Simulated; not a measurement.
**GdTi2Ge2Bi: what a change of crystal.symmetry, hamiltonian.xc does**

Level of theory: PBE, collinear spin, scalar-relativistic; plane waves to 420 eV (PAW set soft_2), k-mesh 4×4×4. These are the settings of the reference run.

Cell:

```yaml
crystal:
  lattice:
    - [4.14135, -4.14145, -0.00024]
    - [4.18967, 4.18976, -0.36358]
    - [-0.36081, -0.36034, 7.71754]
  atoms:
    - { symbol: Gd, position: [0.24995, 0.18961, 0.64690] }
    - { symbol: Bi, position: [0.74999, 0.71221, 0.70365] }
    - { symbol: Gd, position: [0.75002, 0.31398, 0.35584] }
    - { symbol: Bi, position: [0.25001, 0.79165, 0.29908] }
    - { symbol: Ti, position: [0.50083, 0.49194, 0.00471] }
    - { symbol: Ti, position: [0.00080, 0.01168, 0.99800] }
    - { symbol: Ti, position: [0.99916, 0.49199, 0.00476] }
    - { symbol: Ti, position: [0.49913, 0.01162, 0.99800] }
    - { symbol: Ge, position: [0.75002, 0.79139, 0.21432] }
    - { symbol: Ge, position: [0.25000, 0.28098, 0.24656] }
    - { symbol: Ge, position: [0.24998, 0.71223, 0.78841] }
    - { symbol: Ge, position: [0.74998, 0.22272, 0.75616] }
```

The reference run of this cell is solved again as a single point with these keys changed:

| key | reference run | changed run |
| --- | --- | --- |
| crystal.symmetry | not typed | {detect: false} |
| hamiltonian.xc | pbe | rpbe |

How does the changed run end?



| quantity | reference run | changed run |
| --- | --- | --- |
| pressure (GPa) | 0.0 | 2.3 |
| largest force (eV/Å) | 0.02 | 0.09 |
| gap on the mesh (eV) | 0.00 | 0.00 |
| moment of the cell (μB) | 14.20 | 14.17 |

The Hamiltonian isn't the same, so energies aren't compared. It took 26 iterations.

Caveats: the reference run: Gd without a U keeps its half-filled shell, but its 4f levels lie too near the Fermi level; the reference run: open f or d shells may hold a state above the lowest; a single point, atoms not relaxed again.

Run times: of two timed runs behind this (inputs of 12 atoms), the shorter took 38 s of wall time and the longer 8.2 min, on 8 threads of Intel Xeon 6975P-C (Granite Rapids). For example: PBE cell relaxation, 8.2 min. Launch command: `dft run input.yaml --threads 8 --pin off --max-ram 14336MiB --backend cpu --events-out ev --progress --plain --runs-dir out`. The hosts were shared, and the program was a development build.
